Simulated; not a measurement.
**Relaxation of CuSn**

Computed with DFT r2SCAN, scalar-relativistic, plane waves, PAW. (500 eV cutoff, 12×12×10 k-mesh, Gaussian smearing of 0.10 eV, no spin polarisation)

What was changed: biaxial strain in the a-b plane, c and atoms relaxed: +4.0 %.

Command:

```bash
dft run input.yaml --threads 1 --pin off --max-ram 2560MiB --backend cpu --events-out ev --progress --plain --runs-dir out
```

Input:

```yaml
crystal:
  lattice:
    - [4.3042009798, 0.0, 0.0]
    - [-2.1521004899, 3.7275473915, 0.0]
    - [0.0, 0.0, 4.8920302777]
  atoms:
    - { symbol: Cu, position: [0.0, 0.0, 0.0] }
    - { symbol: Cu, position: [0.0, 0.0, 0.5] }
    - { symbol: Sn, position: [0.3333333333, 0.6666666667, 0.25] }
    - { symbol: Sn, position: [0.6666666667, 0.3333333333, 0.75] }
basis:
  ecutwfc: 500
kpoints:
  mp_grid: { grid: [12, 12, 10] }
hamiltonian:
  xc: r2scan
scf:
  occupations: { method: gaussian, width: 0.1 }
output:
  forces: true
  stress: true
  eigenvalues: true
relax:
  adjacent_minimum: "off"
  f_tol: 0.008
  max_steps: 40
  cell: { stress_tol: 0.015, fix: [a, b, gamma] }
```

F is the free energy. Steps run on the plane waves of an earlier cell, but the last one, and at times one on the way, on a freshly chosen basis, so a repeated geometry can differ a little in energy. The held parts of the cell keep their stress, so P needn't end at zero.

Steps:

```tsv
step	F − F(1) (eV)	largest force component (eV/Å)	V (Å³/atom)	P (GPa)
1	0.0000	0.000	19.622	-3.89
2	-0.0003	0.000	19.661	-4.04
3	-0.0003	0.000	19.677	-4.10
4	-0.0003	0.000	19.677	-4.10
```

Relaxed structure:

```
CELL_PARAMETERS angstrom
4.30420 0.00000 0.00000
-2.15210 3.72755 0.00000
0.00000 0.00000 4.90564
ATOMIC_POSITIONS crystal
Cu 0.00000 0.00000 0.00000
Cu 0.00000 0.00000 0.50000
Sn 0.33333 0.66667 0.25000
Sn 0.66667 0.33333 0.75000
```

It takes space group P6_3/mmc (No. 194, hexagonal). The conventional cell has a = 4.304 Å, b = 4.304 Å, c = 4.906 Å, α = 90.00°, β = 90.00°, γ = 120.00°. Cu (site symmetry -3m) is surrounded by 2 Cu at 2.45 Å and 6 Sn at 2.77 Å. Sn (site symmetry -6m2) has 6 Cu at 2.77 Å as nearest neighbours.

The run converged. It took 5.1 min on 1 thread of Intel(R) Xeon(R) Processor @ 2.50GHz (Skylake/Cascade Lake), on a shared host, peak memory 0.79 GiB.